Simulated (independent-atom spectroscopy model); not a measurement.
# X-ray reflectivity of WS₂ / SiO₂

Calculated: specular X-ray reflectivity by Parratt recursion with Névot-Croce roughness and Henke factors; no beam divergence or background; θ is the grazing angle of incidence, not 2θ. Photon energy 17479.3 eV; layers from the top.

| layer | density (g/cm³) | thickness (nm) | roughness of its top (nm) |
| --- | --- | --- | --- |
| WS₂ | 6.41 | 49.2 | 0.2 |
| SiO₂ | 2.2 | substrate | 0.66 |

(θ (°), log₁₀ R): (0.060, -0.02), (0.070, -0.03), (0.080, -0.03), (0.090, -0.04), (0.100, -0.05), (0.110, -0.06), (0.120, -0.07), (0.130, -0.09), (0.140, -0.12), (0.150, -0.18), (0.160, -0.47), (0.170, -0.69), (0.180, -1.01), (0.190, -1.00), (0.200, -1.52), (0.210, -1.23), (0.220, -1.49), (0.230, -1.87), (0.240, -1.53), (0.250, -1.75), (0.260, -2.25), (0.270, -1.84), (0.280, -1.87), (0.290, -2.42), (0.300, -2.27), (0.310, -2.03), (0.320, -2.32), (0.330, -2.77), (0.340, -2.34), (0.350, -2.29), (0.360, -2.73), (0.370, -2.86), (0.380, -2.48), (0.390, -2.56), (0.400, -3.06), (0.410, -2.94), (0.420, -2.65), (0.430, -2.81), (0.440, -3.29), (0.450, -3.04), (0.460, -2.82), (0.470, -3.03), (0.480, -3.46), (0.490, -3.16), (0.500, -2.99), (0.510, -3.22), (0.520, -3.60), (0.530, -3.29), (0.540, -3.15), (0.550, -3.39)

The reflectivity stays below one half from 0.16° on. Away from its ends the grid shows 10 minima deeper than 0.02 in log₁₀ R, and log₁₀ R is -3.4 at 0.55°.
